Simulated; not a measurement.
A starting guess for Ti2BiN:

```xyz
8
Lattice="3.2199 0.0000 0.0000 -1.6099 2.7885 0.0000 0.0000 0.0000 14.2376" Properties=species:S:1:pos:R:3 pbc="T T T"
Ti     0.0000     1.8590     8.3603
Ti     1.6099     0.9295     5.8773
Ti     1.6099     0.9295     1.2415
Ti     0.0000     1.8590    12.9961
Bi     0.0000     1.8590     3.5594
Bi     1.6099     0.9295    10.6782
N      0.0000     0.0000     0.0000
N      0.0000     0.0000     7.1188
```
Starting moments (μB, in the order of the atoms Ti Ti Ti Ti Bi Bi N N): 1.0 1.0 1.0 1.0 0.0 0.0 0.0 0.0.

What pressure and largest force component does the unnamed program at the PBE level (PAW) find here?

-6.7 GPa and 2.45 eV/Å.

Cell and atoms are relaxed under the start's symmetry. What changes?

The volume shrinks by 2.1 % and the energy changes by -183 meV/atom; space group P6_3/mmc. Structure at the end of this first relaxation, on a coarse k-mesh:
```xyz
8
Lattice="3.3011 0.0000 0.0000 -1.6506 2.8589 0.0000 0.0000 0.0000 13.2583" Properties=species:S:1:pos:R:3 pbc="T T T"
Ti     0.0000     1.9059     7.5930
Ti     1.6506     0.9530     5.6653
Ti     1.6506     0.9530     0.9638
Ti     0.0000     1.9059    12.2944
Bi     0.0000     1.9059     3.3146
Bi     1.6506     0.9530     9.9437
N      0.0000     0.0000     0.0000
N      0.0000     0.0000     6.6291
```

The start of the workflow was typed in or built on a structure type; neither database checked (COD, Materials Project) lists it. Its standing as an ambient phase is unchecked. The PBE relaxation kept the symmetry of its start; its stability against distortions is not shown here. The workflow began spin-polarised and lost its moments. Spin–orbit coupling is left out wherever it is not named.

Potentials: the later of the program's two PAW sets.
